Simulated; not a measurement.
# Notes on LuAs

```xyz
2
Lattice="0.0000 2.9072 2.9072 2.9072 0.0000 2.9072 2.9072 2.9072 0.0000" Properties=species:S:1:pos:R:3 pbc="T T T"
Lu    2.9072    2.9072    2.9072
As    0.0000    0.0000    0.0000
```

Method: r2SCAN, no spin polarisation; PAW, plane waves to 500 eV, 10×10×10 Γ-centred mesh, fermi-dirac occupations (width 0.1 eV), atoms fixed.

(1) Is there a gap?

(2) What do density and ELF say about some of the short contacts?

(3) Is the cell too large or too small?

(4) Give the Bader charges.

Origin: a known structure type with other elements, at an estimated volume, so it need not be a known compound.

Results:

(1) It is a metal, with about 0.085 states/eV a cell as the mean within 0.25 eV of the Fermi level, mostly As p (56 %) and Lu d (42 %).

(2) Lu–As at 2.91 Å: least valence density 0.24 e/Å³ and ELF 0.26 there. Both are smooth PAW fields, read partly inside the augmentation spheres.

(3) The pressure is -5.4 GPa (compression positive), so with the atoms held at these fractions the cell would first shrink.

(4) Bader charges in e: Lu +1.82, As -1.82. In the mean Lu gives up most and As takes most.

Cost: the run behind this (2 atoms in its input) took 15 s on one thread of Intel Xeon 6975P-C (Granite Rapids). The command was `dft run input.yaml --threads 1 --pin off --max-ram 2560MiB --backend cpu --events-out ev --progress --plain --runs-dir out`. The host was shared, so the time is rough. The program was a development build.
